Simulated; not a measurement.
Structure search for SrCl

The calculation used DFT PBE, scalar-relativistic, plane waves, PAW. All cells share a 420 eV cutoff and Γ-centred k meshes spaced at most about 0.3 Å⁻¹ (about 0.25 or finer for metals, 2π included). No spin polarisation.

Energies over the elements count from the elements' standard structures at the same level (Cl₂ as a molecule), with no fitted energy shifts.

All energies are static (0 K, no zero-point motion). Only the structures computed here compete, so a lower one can exist. The k mesh leaves some 4 meV/atom of noise in the energy of each metallic cell. In Fm-3m, F-43m, Pm-3m an odd number of electrons in the primitive cell allows no gap without spin; a larger cell or a magnetic state could open one. A magnetic state wasn't ruled out in cells without spin, among them Fm-3m, F-43m, Pm-3m.

Invented guesses were relaxed alike, and ends that match in structure were merged. ΔE counts from the first row. Coordination counts Cl atoms around Sr (those within 1.25 times the shortest such distance or 1.15 times the sum of covalent radii, 1.27 where that leaves under three). The ends were matched against large subsets of the Crystallography Open Database and the Materials Project, so a missing match doesn't prove that a structure is unreported.

| # | reached from | type and space group | atoms | Å³/atom | coordination | ΔE (meV/atom) | gap on mesh (eV) | in databases |
| --- | --- | --- | --- | --- | --- | --- | --- | --- |
| 1 | YbS type (Fm-3m) | rock salt, Fm-3m (No. 225) | 2 | 29.1 | Sr 6 | 0 | 0.00 | no match |
| 2 | ZnSe type (F-43m) | zinc blende, F-43m (No. 216) | 2 | 40.4 | Sr 4 | 1 | 0.00 | no match |
| 3 | random cell | caesium chloride, Pm-3m (No. 221) | 2 | 29.2 | Sr 8 | 264 | 0.00 | no match |

The first two are tied within the noise. The first: Space group Fm-3m (No. 225), cubic, a = 6.152 Å. Around Sr lie 6 Cl at 3.08 Å; Cl is surrounded by 6 Sr at 3.08 Å. Its energy over the elements is −1.57 eV/atom. Whether it is stable depends on the other phases of the system, which aren't compared here. An observed structure of this formula, if there is one, may be missing.

```
Sr Cl
1.0
     0.00000    3.07619    3.07619
     3.07619    0.00000    3.07619
     3.07619    3.07619    0.00000
Sr Cl
1 1
Direct
  0.50000 0.50000 0.50000
  0.00000 0.00000 0.00000
```

The second: Space group F-43m (No. 216), cubic, a = 6.865 Å. Sr has 4 Cl at 2.97 Å; Cl has 4 Sr at 2.97 Å. Counting Cl atoms around Sr, the first has Sr 6 and the second has Sr 4. Cells relaxed within their symmetry can be saddle points.

```
Sr Cl
1.0
     0.00000    3.43272    3.43272
     3.43272    0.00000    3.43272
     3.43272    3.43272    0.00000
Sr Cl
1 1
Direct
  0.00000 0.00000 0.00000
  0.75000 0.75000 0.75000
```
